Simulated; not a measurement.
According to DFT-r²SCAN with PAW potentials, As$_{2}$Pt in the cubic phase (Pa-3; Pt on 4a, As on 8c) relaxes to a = 6.009 Å. Pt has 6 nearest neighbours from 2.51 Å (octahedral); As has 4 nearest neighbours from 2.42 Å (tetrahedral).

It is gapped at this level: 0.36 eV (indirect). HSE06 on the same cell gives 0.61 eV. Gap from r²SCAN with spin–orbit coupling: 0.38 eV (the band order may be inverted). The hole mass is 0.12, 0.20, 0.48 mₑ (principal values).

An equation-of-state fit gives a bulk modulus of 152 GPa. The relaxed-ion elastic constants in GPa are C11 = 333, C12 = 62.6, C44 = 81.1. The elastic constants imply a Debye temperature near 386 K. The phonon dispersion is stable (no imaginary branch). Without the LO–TO term the highest mode at Γ lies at 35.7 meV. Bader charges are Pt -0.34, As +0.17 e.

Symmetry was held in the r²SCAN relaxation. The run is not spin-polarised. Spin–orbit coupling is left out wherever it is not named.

Potentials: the later of the program's two PAW sets.
